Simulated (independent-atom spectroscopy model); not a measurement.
Calculated: angle-resolved photoelectron peak ratio of a uniform film on a substrate, with effective attenuation lengths from TPP-2M inelastic mean free paths (nominal band gaps) corrected for elastic scattering by the single-scattering albedo, Dirac-Hartree-Slater cross sections, magic-angle geometry in the dipole approximation. Angles are from the surface normal. Film Ag (10.42 g/cm³) on Al₂O₃ (3.95 g/cm³), photon energy 1486.7 eV, peaks Ag 3d5/2 (film) and O 1s (substrate).

Attenuation lengths: 1.25 nm for the film peak in the film, 1.10 nm for the substrate peak in the film and 2.06 nm in the substrate.

**Question.** The model is R = R∞·[1 − exp(−d/(L_f cos θ))]/exp(−d/(L_s cos θ)), with L_f and L_s the lengths of the film and substrate peaks in the film, and R∞ = 1.823 the ratio of the two bulk signals. How thick is the film?

```
emission angle (°)  film/substrate ratio
                 0                  34.2
                10                  35.9
                20                  42.0
                30                  55.8
                40                  89.3
                45                   125
                50                   192
```

**Answer.** d = 3.3 nm. At normal emission 1 − exp(−d/L_f) = 0.928 and exp(−d/L_s) = 0.0495, which gives R ≈ 34.2.
